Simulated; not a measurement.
Input:

Input:
```yaml
crystal:
  lattice:
    - [3.6373222139, 0.0, 0.0]
    - [-1.8186611069, 3.150013439, 0.0]
    - [0.0, 0.0, 5.9634750043]
  atoms:
    - { symbol: Hf, position: [0.0, 0.0, 0.0] }
    - { symbol: S, position: [0.3333333333, 0.6666666667, 0.2405291356] }
    - { symbol: S, position: [0.6666666667, 0.3333333333, 0.7594708644] }
kpoints:
  mp_grid: { grid: [9, 9, 4] }
hamiltonian:
  xc: r2scan
  dispersion: d4
  pseudopotentials: { kind: paw }
scf:
  occupations: { method: fixed }
phonons:
  method: dfpt
  response_accuracy: low
  qmesh: [3, 3, 2]
  interpolated_qmesh: [17, 17, 9]
  dielectric: true
  rigid_motions: translations
  temperatures: { t_max: 1000, t_step: 50 }
  qpath:
    path:
      - [[0.0, 0.0, 0.0], [0.5, 0.0, 0.0], [0.3333333333, 0.3333333333, 0.0], [0.0, 0.0, 0.0], [0.0, 0.0, 0.5], [0.5, 0.0, 0.5], [0.3333333333, 0.3333333333, 0.5], [0.0, 0.0, 0.5]]  # Γ-M-K-Γ-A-L-H-A
      - [[0.5, 0.0, 0.5], [0.5, 0.0, 0.0]]  # L-M
      - [[0.3333333333, 0.3333333333, 0.5], [0.3333333333, 0.3333333333, 0.0]]  # H-K
    npoints: 9
```

Output (shortened):

```
WARN phonons: the dynamical matrix that this run interpolates holds no multipole term above the dipole-dipole one, and a site of this crystal is no centre of …
Pseudopotential: Hf, paw, valence charge 26
Pseudopotential: S, paw, valence charge 6
Functional definition: r2SCAN
Crystal: 3 atoms, lattice volume = 68.327 Å³
Basis set: ecut = 500 eV, 1761 PW (Γ), exchange–correlation on 135×135×225 points (125 copies of the dense FFT grid, shifted against one another)
Bands: 23, of which v1, the nominal top of the filled ones, is band 19 counted from 1 (18 counted from 0)
Symmetry: 12 space group operations
k-points: 95 of 324 (irreducible under 2 space group operations, time reversal used)
SCF iter   1: F=—  HF=-17550.378391 eV  |F-HF|=—  |Δ(HF+E_count)|=         —  Δρ=6.41e-3  dr2=2.18e-2  dr2_τ=6.20e-2  ethr=1.77e-3  ⟨swp⟩=5.0  Hψ=8452  notcnv=0  defer=175
preconditioner: auto → Resta (q_TF=auto, 2.474 Å⁻¹)
SCF iter   2: F=—  HF=-17550.395062 eV  |F-HF|=—  |Δ(HF+E_count)|=   1.67e-2  Δρ=3.51e-3  dr2=1.15e-2  dr2_τ=8.11e-4  ethr=5.74e-5  ⟨swp⟩=2.0  Hψ=4945  notcnv=0  defer=185
SCF iter   3: F=—  HF=-17550.393829 eV  |F-HF|=—  |Δ(HF+E_count)|=   1.23e-3  Δρ=2.27e-3  dr2=3.24e-3  dr2_τ=2.14e-4  ethr=3.02e-5  ⟨swp⟩=2.0  Hψ=3621  notcnv=0  defer=187
SCF iter   4: F=—  HF=-17550.394196 eV  |F-HF|=—  |Δ(HF+E_count)|=   3.67e-4  Δρ=9.90e-4  dr2=9.46e-4  dr2_τ=2.09e-5  ethr=8.54e-6  ⟨swp⟩=2.0  Hψ=2378  notcnv=0  defer=187
SCF iter   5: F=—  HF=-17550.394164 eV  |F-HF|=—  |Δ(HF+E_count)|=   3.20e-5  Δρ=1.85e-4  dr2=3.17e-5  dr2_τ=1.60e-6  ethr=2.49e-6  ⟨swp⟩=2.0  Hψ=2884  notcnv=0  defer=187
SCF iter   6: F=—  HF=-17550.394175 eV  |F-HF|=—  |Δ(HF+E_count)|=   1.09e-5  Δρ=4.74e-5  dr2=3.51e-6  dr2_τ=1.93e-7  ethr=8.34e-8  ⟨swp⟩=2.0  Hψ=3494  notcnv=0
SCF iter   7: F=—  HF=-17550.394173 eV  |F-HF|=—  |Δ(HF+E_count)|=   1.67e-6  Δρ=1.24e-5  dr2=2.27e-7  dr2_τ=3.91e-9  ethr=9.25e-9  ⟨swp⟩=2.2  Hψ=2960  notcnv=0
SCF iter   8: F=—  HF=-17550.394173 eV  |F-HF|=—  |Δ(HF+E_count)|=   5.71e-9  Δρ=1.96e-6  dr2=3.95e-9  dr2_τ=6.97e-10  ethr=5.97e-10  ⟨swp⟩=2.0  Hψ=3511  notcnv=0
SCF iter  10: F=-17550.394173 eV  HF=-17550.394173 eV  |F-HF|=7.28e-12  |Δ(HF+E_count)|=  2.91e-11  Δρ=1.29e-7  dr2=1.57e-11  dr2_τ=1.86e-12  ethr=1.00e-12  ⟨swp⟩=8.3  Hψ=12763  notcnv=0
SCF 1 converged in 10 iterations: F = -17550.394173 eV  dr2 = 1.57e-11
NSCF: frozen V_eff on 4 k-points
DFPT response loops at Γ: preconditioner auto → Resta (q_TF=auto, 2.474 Å⁻¹)  ε∞=6.4 (no band partly filled) …
── the response to a field inside a basis, on 10×10×4 k-points: an SCF that follows is theirs, and a resumed run solves both again ──
Crystal: 3 atoms, lattice volume = 68.327 Å³
Bands: 20, of which v1, the nominal top of the filled ones, is band 19 counted from 1 (18 counted from 0)
k-points: 110 of 400 (irreducible under 4 space group operations)
SCF iter   1: F=—  HF=-17550.386021 eV  |F-HF|=—  |Δ(HF+E_count)|=         —  Δρ=1.12e-4  dr2=3.13e-6  dr2_τ=1.24e-6  ethr=1.00e-1
preconditioner: auto → Resta (q_TF=auto, 2.474 Å⁻¹)
SCF iter   2: F=—  HF=-17550.386024 eV  |F-HF|=—  |Δ(HF+E_count)|=   2.96e-6  Δρ=6.16e-5  dr2=7.44e-7  dr2_τ=2.74e-7  ethr=8.25e-9
SCF iter   3: F=—  HF=-17550.386025 eV  |F-HF|=—  |Δ(HF+E_count)|=   9.48e-7  Δρ=1.54e-5  dr2=8.62e-8  dr2_τ=1.90e-8  ethr=1.96e-9
SCF iter   4: F=-17550.386025 eV  HF=-17550.386025 eV  |F-HF|=3.74e-9  |Δ(HF+E_count)|=   7.14e-8  Δρ=3.96e-6  dr2=7.97e-9  dr2_τ=3.19e-10  ethr=2.27e-10
SCF 1 converged in 4 iterations: F = -17550.386025 eV  dr2 = 7.97e-9
DFPT response loops at Γ: preconditioner auto → Resta (q_TF=auto, 2.474 Å⁻¹)  ε∞=6.1 (no band partly filled) …
WARN: field response: ε∞ stands inside a basis, on 10×10×4 points …
NSCF: frozen V_eff on 43 k-points
NSCF: frozen V_eff on 190 k-points
DFPT response loops at q = (0, 0, -0.5) (fractional): preconditioner auto → Resta (q_TF=auto, 2.474 Å⁻¹)  ε∞=6.4 (no band partly filled) …
NSCF: frozen V_eff on 360 k-points
DFPT response loops at q = (0, 0.3333333333333333, 0) (fractional): mixed as the last ones told, above
NSCF: frozen V_eff on 360 k-points
DFPT response loops at q = (0, 0.3333333333333333, -0.5) (fractional): mixed as the last ones told, above
NSCF: frozen V_eff on 342 k-points
DFPT response loops at q = (0.3333333333333333, 0.3333333333333333, 0) (fractional): mixed as the last ones told, above
NSCF: frozen V_eff on 342 k-points
DFPT response loops at q = (0.3333333333333333, 0.3333333333333333, -0.5) (fractional): mixed as the last ones told, above
SCF converged after 10 iterations
Free energy (F): -17550.394173 eV
Harris-Foulkes:  -17550.394173 eV  (|F-HF|=7.28e-12)
Internal energy: -17550.394173 eV  (E = F + TS)
E sigma→0 (E₀):  -17550.394173 eV
Fermi energy:    8.489565 eV
--- Per-component energies (eV) ---
  E_band       = -245.575067
  E_kinetic    = 634.176719
  E_local      = -8327.765513  (includes V_loc(G=0)·N_el)
  E_nonlocal   = -1191.612959
  E_hartree    = 3842.437065
  E_xc         = -466.962784
  E_vxc        = -482.020933  (∫ρ·V_xc dr)
  E_paw        = -8170.065664  (= ΣΔE_a)
  E_vpaw       = 1413.674425  (= ΣTr[D̂ρ^β])
  E_aug_tail   = 0.000001  (compensation charges beyond the density's cutoff)
  E_vtau       = 23.098934  (kinetic-family band-sum trace: ∫τ·v_τ [+ j·A + Jᵃ·Aᵃ] dr)
  E_ewald      = -3870.411790
  E_disp       = -0.291236  (pairwise vdW)
  E_core_change = 0.101988  (= ΣΔE_core)
  E_smearing   =  0.000000  (= −TS)
  E_closure    = 0.000000  (closes the sum)
  Σ components = -17550.394173   (vs F -17550.394173, Δ=0.00e0)
  [band-id]    e_kinetic+e_local+e_nonlocal+2·e_hartree+e_vxc+e_vpaw+e_augmentation_tail+e_vtau = -245.575196   (vs E_band -245.575067, Δ=-1.29e-4)
--- Band table (eV; the first three rows and the last of 95) ---
  k-point 0: bands = ["-55.2677", "-23.2798", "-23.1662", "-23.1662", "-5.1515", "-3.9639", "-3.6895", "-3.6797", "-3.6797", "-3.6662", "-3.6662", "-3.6523", "-3.1251", "3.7278", "5.5635", "5.5635", "8.3862", "8.3862", "8.4556", "10.7806", "10.7806", "11.5098", "14.3001"]
  k-point 1: bands = ["-55.2677", "-23.2799", "-23.1662", "-23.1662", "-5.0618", "-4.0131", "-3.6895", "-3.6797", "-3.6797", "-3.6662", "-3.6662", "-3.6523", "-3.2383", "4.1611", "5.5803", "5.5803", "7.6443", "8.3297", "8.3297", "10.7621", "10.7621", "11.7132", "14.4808"]
  k-point 2: bands = ["-55.2677", "-23.2800", "-23.1662", "-23.1662", "-4.9509", "-4.0896", "-3.6896", "-3.6797", "-3.6797", "-3.6662", "-3.6662", "-3.6523", "-3.3420", "4.7964", "5.5974", "5.5974", "6.7322", "8.2740", "8.2740", "10.7434", "10.7434", "11.8177", "14.6778"]
  k-point 94: bands = ["-55.2617", "-23.3171", "-23.2452", "-23.2308", "-3.9902", "-3.9216", "-3.6804", "-3.6767", "-3.6719", "-3.6711", "-3.6638", "-3.4649", "-3.4354", "4.3695", "4.5942", "5.8466", "6.2404", "6.4368", "7.3773", "11.3510", "11.4982", "12.9077", "14.1583"]
--- Phonons (Γ-DFPT): 4 representative perturbations + reference, on 95 of 324 k-points (Σ response iterations 27) ---
  ASR residual: 3.836e-4 → 0.000e0 eV/Å²; symmetrization residual: 7.524e-5 eV/Å²
  pairwise dispersion correction: d4 (s6 = 1.0, s8 = 0.6018749, s9 = 1.0, a1 = 0.51559235, a2_bohr = 5.77342911), with the weights of each atom's references …
  ASR residual per site (eV/Å²): 1.75e-4 3.84e-4 3.84e-4
  Γ frequencies (cm⁻¹): 0.00 0.00 0.00 155.91 155.91 263.60 263.60 309.31 332.73
  ε∞ (high-frequency dielectric tensor):
        8.653857     0.000000     0.000000
        0.000000     8.653857     0.000000
        0.000000     0.000000     4.548049
  ε⁰ (static dielectric tensor: ions relaxed, cell fixed):
       35.150566     0.000000     0.000000
        0.000000    35.150566     0.000000
        0.000000     0.000000     5.102496
  ε⁰ − ε∞ (ionic part):
       26.496709     0.000000     0.000000
        0.000000    26.496709     0.000000
        0.000000     0.000000     0.554447
  softest optical mode at Γ: 155.91 cm⁻¹; the repairs (sum rule, projections) moved no ω² at Γ by more than (3.00 cm⁻¹)²
  Born effective charges Z* (e; rows j = field, columns β = displacement):
    site 0:
         6.49530    0.00000    0.00000
         0.00000    6.49530    0.00000
         0.00000    0.00000    1.86403
    site 1:
        -3.24765    0.00000    0.00000
         0.00000   -3.24765    0.00000
         0.00000    0.00000   -0.93201
    site 2:
        -3.24765    0.00000    0.00000
         0.00000   -3.24765    0.00000
         0.00000    0.00000   -0.93201
  Z* charge neutrality: 5.220e-3 e pre-enforcement
  solved inside a basis spanned on kpoints, on 10×10×4 k-points, its susceptibility summed on 14×14×8: ε∞ is read to err by 3.5e-2, Z* by 5.4e-2 e (field_mesh …
  optical modes at Γ without the LO–TO term, one row a degenerate level:
      ω (cm⁻¹)  modes    IR ((D/Å)²/amu)
        155.91      2            41.2662
        263.60      2             0.0000
        309.31      1             1.6993
        332.73      1             0.0000
  optical modes at Γ + LO–TO along q̂ = [1.0000, 0.0000, 0.0000]:
      ω (cm⁻¹)  modes    IR ((D/Å)²/amu)
        155.91      1            20.6331
        263.60      2             0.0000
        309.31      1             1.6993
        314.22      1            20.6331
        332.73      1             0.0000
  optical modes at Γ + LO–TO along q̂ = [0.0000, 1.0000, 0.0000]:
      ω (cm⁻¹)  modes    IR ((D/Å)²/amu)
        155.91      1            20.6331
        263.60      2             0.0000
        309.31      1             1.6993
        314.22      1            20.6331
        332.73      1             0.0000
  optical modes at Γ + LO–TO along q̂ = [0.0000, 0.0000, 1.0000]:
      ω (cm⁻¹)  modes    IR ((D/Å)²/amu)
        155.91      2            41.2662
        263.60      2             0.0000
        327.62      1             1.6993
        332.73      1             0.0000
  non-analytic LO–TO correction: the dipole-dipole term of the run's Born effective charges and high-frequency dielectric tensor (where they are solved with …
--- Phonons (arbitrary-q DFPT): 6 irreducible q on the 3×3×2 mesh ---
  q = [0.0000, 0.0000, 0.0000] (star 1, of the zone-centre solve; hermiticity 9.07e-6, symmetrization 7.23e-7):  0.00 0.00 0.00 155.91 155.91 263.60 263.60 309.31 332.73
  q = [0.0000, 0.0000, -0.5000] (star 1, 4 solved perturbations in 276 linear systems a pass and spin channel, the states on 95 of 324 k-point pairs; hermiticity 6.33e-6, symmetrization 1.40e-9): 20.19 20.19 39.61 160.18 160.18 261.79 261.79 326.61 331.61
  q = [0.0000, 0.3333, 0.0000] (star 6, 6 solved perturbations on 180 of 324 k-point pairs; hermiticity 9.80e-6, symmetrization 1.87e-10): 54.70 74.22 136.10 204.05 253.79 253.99 293.09 315.37 332.62
  q = [0.0000, 0.3333, -0.5000] (star 6, 6 solved perturbations on 180 of 324 k-point pairs; hermiticity 6.48e-6, symmetrization 1.73e-10): 55.83 74.35 133.48 204.43 254.23 254.26 293.78 309.45 332.42
  q = [0.3333, 0.3333, 0.0000] (star 2, 4 solved perturbations in 476 linear systems a pass and spin channel, the states on 171 of 324 k-point pairs; hermiticity 1.22e-5, symmetrization 2.35e-7): 56.34 135.78 135.78 245.08 260.32 260.32 300.46 300.46 328.11
  q = [0.3333, 0.3333, -0.5000] (star 2, 4 solved perturbations in 476 linear systems a pass and spin channel, the states on 171 of 324 k-point pairs; hermiticity 7.51e-6, symmetrization 3.45e-7): 56.82 136.25 136.25 246.98 256.54 256.54 302.90 302.90 327.06
  sum rule: each row above includes the acoustic sum rule's correction from the zone centre's row sums; it moved no ω² by more than (1.80 cm⁻¹)²
  mesh force constants: q→R imaginary residual 1.57e-16; ASR residual 3.836e-4 → 0.000e0 eV/Å²; symmetrization residual 8.882e-15 eV/Å²
  interpolated dispersion: 85 rows × 9 modes
  density of states and harmonic sums: on the 17×17×9 q-mesh, interpolated from the force constants of a 3×3×2 supercell (with the dipole–dipole term)
  largest difference from the sums on the solved wave vectors: F 3.61e-2 eV, S 5.05e-5 and C_V 1.42e-5 eV/K
  zero-point energy: 0.118586 eV/cell   skipped modes (ω ≤ 0): 3   left out of the sums: 1.28e-4 of the cell's modes …
```

Cost: about 60 core-minutes (a rough figure) on shared cores.

Space group P-3m1 (CdI2 type). The r²SCAN+D4 relaxation kept the symmetry of its start. The run is not spin-polarised. Spin–orbit coupling is left out wherever it is not named.

Potentials: the later of the program's two PAW sets.

The program is a plane-wave DFT code.
